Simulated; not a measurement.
Q: Free-standing sheets of Ge2Sb2Te5, P-3m1 layer and Ge4H, diamond (111) sheet of 4 bilayers layer are relaxed with the unnamed program at the PBE level (PAW), and their levels computed with HSE06. Aligned at the vacuum level, what band offsets and what type of junction result?

A: Ge2Sb2Te5: VBM -5.13, CBM -4.082 eV; Ge4H: VBM -4.72, CBM -3.855 eV. Valence offset 0.41 eV (Ge4H higher), conduction offset 0.23 eV (Ge2Sb2Te5 lower): type II (staggered).

Mismatch of the primitive lattice constants: 4.288 against 4.069 Å, 5.4 %.

Natural alignment of Kohn–Sham levels: no interface dipole, strain or quasiparticle shift.

All cells were relaxed under the symmetry of their starts (and spin orders); stability against distortions was not tested throughout. Scalar-relativistic: spin–orbit coupling is off unless named, which matters more the heavier the elements. Constructed layers (a layer type filled with these elements): Ge4H, diamond (111) sheet of 4 bilayers layer.

Potentials: the later of the program's two PAW sets.

Edges and masses are those of Kohn–Sham bands, whose gap is no quasiparticle gap.
